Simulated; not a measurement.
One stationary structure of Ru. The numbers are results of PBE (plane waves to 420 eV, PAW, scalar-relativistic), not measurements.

```xyz
2
Lattice="2.7220 0.0000 0.0000 -1.3610 2.3573 0.0000 0.0000 0.0000 4.2908" Properties=species:S:1:pos:R:3 pbc="T T T"
Ru     0.0000     1.5716     3.2181
Ru     1.3610     0.7858     1.0727
```

Task: Determine the symmetry and give the standard cell with its independent sites.

Result: Space group P6₃/mmc (No. 194); a = 2.722 Å, b = 2.722 Å, c = 4.291 Å, α = 90.00°, β = 90.00°, γ = 120.00°

| atom | site | symmetry | x | y | z |
|---|---|---|---|---|---|
| Ru | 2d | -6m2 | 0.6667 | 0.3333 | 0.2500 |

This is the hcp (Mg type).

Task: Give the shortest distances between elements (the closest pairs, up to four, under 3.6 Å).

Result: Ru–Ru 2.66 Å.

The volume per atom comes out as 13.77 Å³. The density comes out as 12.19 g/cm³, the band gap is no gap (metallic) and the density of states at the Fermi level is about 0.84 states/eV/atom (0.05 eV Fermi–Dirac broadening, 20×20×11 k-mesh).

No spin polarisation in the result.

The run could not lose the symmetry of its start.

It was reached from a disturbed copy of a I4/mmm (No. 139) cell (AFLOW prototype A_tI2_139_a (A_a)), against which it lies -0.55 eV/atom.
